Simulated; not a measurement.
K2O:
```
K2O
1.0
    0.00000     3.23904     3.23904
    3.23904     0.00000     3.23904
    3.23904     3.23904     0.00000
K O
2 1
Direct
  0.25000   0.25000   0.25000
  0.75000   0.75000   0.75000
  0.00000   0.00000   0.00000
```

Cartesian axes are those of the cell as given.

Problem. Give the high-frequency dielectric tensor and the Born effective charge tensors of the independent atoms from DFPT, plane-wave PAW PBE.

Solution. 
ε∞:
```
3.18  0.00  0.00
0.00  3.18  0.00
0.00  0.00  3.18
```
Z* of atom 1 (K), rows: field, columns: displacement, in e:
```
0.99  0.00  0.00
0.00  0.99  0.00
0.00  0.00  0.99
```
Z* of atom 3 (O), rows: field, columns: displacement, in e:
```
-1.99   0.00   0.00
 0.00  -1.99   0.00
 0.00   0.00  -1.99
```

Static charges for comparison (Bader): K1 +0.74, O3 -1.48 e. Born charges measure polarisation by displacement and can exceed these by far.

Space group Fm-3m (anti-fluorite). Symmetry was held in the PBE relaxation; phonons on a q-mesh show no instability.

Potentials: the later of the program's two PAW sets.
